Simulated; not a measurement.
The start is a relaxed GaCo cell, doubled along one cell vector, shaken by Gaussian noise of σ = 0.08 Å a coordinate. The structure is fully relaxed (lattice and positions, P = 0) with PBEsol (plane waves to 420 eV, PAW, scalar-relativistic). The first steps use a coarse 7×14×9 k-mesh.

Starting cell:
```
CELL_PARAMETERS angstrom
      5.45814     0.00000     0.00000
     -1.36454     2.36344     0.00000
      0.00000     0.00000     3.73854
ATOMIC_POSITIONS crystal
  Ga 0.98974 0.97069 0.01953
  Ga 0.51172 0.06069 0.98821
  Co 0.14274 0.60921 0.54260
  Co 0.65916 0.64555 0.50780
```
Spin-polarised start, with parallel moments on Co.

```yaml
largest_initial_force: 1.84 eV/Å, on Ga2 (atoms numbered as listed)
energy_released: 0.07 eV/atom
Shortest distances (start → end): "The closest pairs of elements (up to four, under 3.6 Å), start → end: Co–Ga 2.27 → 2.44 Å; Ga–Ga 2.55 → 2.73 Å; Co–Co 2.64 → 2.73 Å"
band_gap_at_the_end: no gap (metallic)
optimiser_moves: 6
```

Relaxed structure:

```cif
data_CoGa
_chemical_formula_sum 'Ga1 Co1'
_space_group_name_H-M_alt 'P-6m2'
_space_group_IT_number 187
_space_group_name_Hall 'P -6 2'
_cell_length_a 2.72906
_cell_length_b 2.72906
_cell_length_c 3.73846
_cell_angle_alpha 90.000
_cell_angle_beta 90.000
_cell_angle_gamma 120.000
loop_
_atom_site_label
_atom_site_type_symbol
_atom_site_symmetry_multiplicity
_atom_site_Wyckoff_symbol
_atom_site_fract_x
_atom_site_fract_y
_atom_site_fract_z
_atom_site_occupancy
Ga1 Ga 1 a 0.00000 0.00000 0.00000 1
Co1 Co 1 d 0.33333 0.66667 0.50000 1
```

Final values are on a 19×19×13 k-mesh of the relaxed cell. Spin state reached: ferromagnetic (net 0.33 μB/atom), from parallel starting moments; other spin orders were not run from this start.

The relaxed structure here is a generated cell of GaCo: the first start was made by placing the elements on the sites of a structure type, and the end was not matched to a known phase here, so it may be hypothetical.
